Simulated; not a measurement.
MgO:
```cif
data_Mg4O4
_chemical_formula_sum 'Mg4 O4'
_space_group_name_H-M_alt 'P42/mnm'
_space_group_IT_number 136
_space_group_name_Hall '-P 4n 2n'
_cell_length_a 5.51074
_cell_length_b 5.51074
_cell_length_c 3.27642
_cell_angle_alpha 90.000
_cell_angle_beta 90.000
_cell_angle_gamma 90.000
loop_
_atom_site_label
_atom_site_type_symbol
_atom_site_symmetry_multiplicity
_atom_site_Wyckoff_symbol
_atom_site_fract_x
_atom_site_fract_y
_atom_site_fract_z
_atom_site_occupancy
Mg1 Mg 4 g 0.17947 0.17947 0.50000 1
O1 O 4 f 0.31657 0.31657 0.00000 1
```

Relaxed with PBEsol. 

Problem. HSE06 on this cell (PAW) gives a gap of 5.07 eV. What does PBEsol give?

Solution. 3.36 eV.

Cost on shared cores: the PBEsol run (SCF on a 5×5×8 mesh, then bands and DOS) roughly 60 core-seconds, the HSE06 run (SCF on 3×3×5, then a few points) about 100 core-seconds (a rough figure); the tasks are unlike.

Space group P4_2/mnm. The start of the workflow was typed in or built on a structure type; neither database checked (COD, Materials Project) lists it. It is not the phase usual at ambient conditions (space group No. 225). Symmetry was held in the PBEsol relaxation; its stability against distortions is not shown here.

Potentials: the earlier of the program's two PAW sets. The files were generated under PBE; for other functionals the program regenerates the frozen cores, and for LDA and PBEsol the local potential too.

The program is a plane-wave DFT code.
